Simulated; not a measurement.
The elements of this relaxed trial crystal are hidden behind letters.

```
lattice vectors (Å)
   0.0000    5.6472    2.0340
   4.6007    0.0000    2.0340
   4.6007    5.6472    0.0000
fractional positions
X 0.0944 0.0944 0.9056
X 0.3444 0.3444 0.1556
Z 0.1243 0.8597 0.6411
Z 0.8597 0.1243 0.3748
Z 0.8752 0.6089 0.3903
Z 0.6089 0.8752 0.1257
Z 0.3780 0.5166 0.3667
Z 0.5166 0.3780 0.7387
Z 0.5113 0.8833 0.7334
Z 0.8833 0.5113 0.8720
```

The calculation used DFT PBE, scalar-relativistic, plane waves, PAW. Settings of the last relaxation (10-atom cell): 420 eV, 10×10×10 k points, Gaussian smearing of 0.10 eV, no spin polarisation.

```
Space group                                  : Fdd2 (No. 43)
Conventional cell                            : a = 9.201 Å, b = 11.294 Å, c = 4.068 Å
Volume per atom                              : 10.57 Å³
Density                                      : 4.07 g/cm³
Formation energy                             : −0.21 eV/atom
Gap on the 10×10×10 mesh of the 10-atom cell : 0 eV (a metal)
```

Energies are uncorrected and count from the elements' standard states at the same level.

Question: X is a d-block element of period 4 and Z is a p-block element of period 2. Which elements are they?

Answer: X = Zn, Z = O, so the formula is ZnO4. Density times volume gives a mean mass of 4.07 × 10.57/1.6605 = 25.9 u per atom, and this set has 25.9 u. Among the elements that the hints allow, noble gases aside, only these give it. Around Zn lie 4 O at 2.07–2.10 Å and 2 O at 2.28 Å; O on its first site has 1 O at 1.32 Å and 1 Zn at 2.07 Å; around O on its second site lie 1 O at 1.32 Å, 1 Zn at 2.10 Å and 1 Zn at 2.28 Å.

Symmetry constrained the relaxation, so the result can be a saddle point. Another cell of the same search, in P2_1/c, lies 91 meV/atom lower, so this cell isn't the stable form at this level.

Timing: 6 of the runs behind this (inputs of 10 atoms; 1 unconverged or failed) lasted 2.7 to 28 min of wall time each (median 5 min), on 1 to 4 threads of Intel Xeon at 2.5 GHz (Skylake/Cascade Lake). Among them: PBE single point (2 runs), 2.7 to 3.4 min each on one thread; PBE cell relaxation (3 runs), 5.5 to 28 min each on 1 to 4 threads. The times give a sense of scale, and aren't a controlled comparison. The hosts were shared with other jobs. The program was a development build.
